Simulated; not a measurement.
GeS:
```
GeS
1.0
    8.47541     0.00000     0.00000
    0.00000     3.59753     0.00000
    0.00000     0.00000     5.62417
Ge S
4 4
Cartesian
  3.10774   0.89938   4.70296
  7.34545   0.89938   3.73330
  5.36767   2.69815   0.92121
  1.12997   2.69815   1.89087
  6.95650   0.89938   0.54581
  2.71879   0.89938   2.26628
  1.51891   2.69815   5.07836
  5.75662   2.69815   3.35790
```

Relaxed with HSE06. Special points in fractions of this cell's reciprocal vectors: Γ (0.000, 0.000, 0.000); X (0.500, 0.000, 0.000); S (0.500, 0.500, 0.000); Y (0.000, 0.500, 0.000); Z (0.000, 0.000, 0.500); U (0.500, 0.000, 0.500); R (0.500, 0.500, 0.500); T (0.000, 0.500, 0.500).

**Question.** List the band energies nearest the valence-band maximum at these points for plane-wave PAW HSE06.

**Answer.** In eV from the valence-band maximum; about four levels below and three above (degenerate sets whole), none deeper than 8.9 eV; points with the same levels are listed once.

| k | below | above |
|---|---|---|
| Γ | -2.08 -0.96 -0.64 -0.01 | 1.62 2.78 3.00 |
| X | -1.88 -1.88 -0.57 -0.57 | 2.34 2.34 3.61 3.61 |
| S | -2.13 -2.13 -2.13 -2.13 | 3.07 3.07 3.07 3.07 |
| Y | -2.28 -2.28 -1.87 -1.87 | 1.49 1.49 3.73 3.73 |
| Z | -2.18 -2.18 -0.16 -0.16 | 2.21 2.21 2.52 2.52 |
| U | -1.49 -1.49 -1.18 -1.18 | 2.68 2.68 2.97 2.97 |
| R | -1.87 -1.87 -1.87 -1.87 | 2.28 2.28 2.28 2.28 |
| T | -2.11 -2.11 -1.26 -1.26 | 1.23 1.23 2.40 2.40 |

Space group Pnma. The cell was relaxed with HSE06 under the symmetry of its start. The volume moved by 54 % from the start of the relaxation. The hybrid was solved on a coarse mesh, the path and, where they were found, the r²SCAN edge points; its band edges are the extreme levels among these. Scalar-relativistic: spin–orbit coupling is off unless named, which matters more the heavier the elements.

Potentials: the later of the program's two PAW sets.
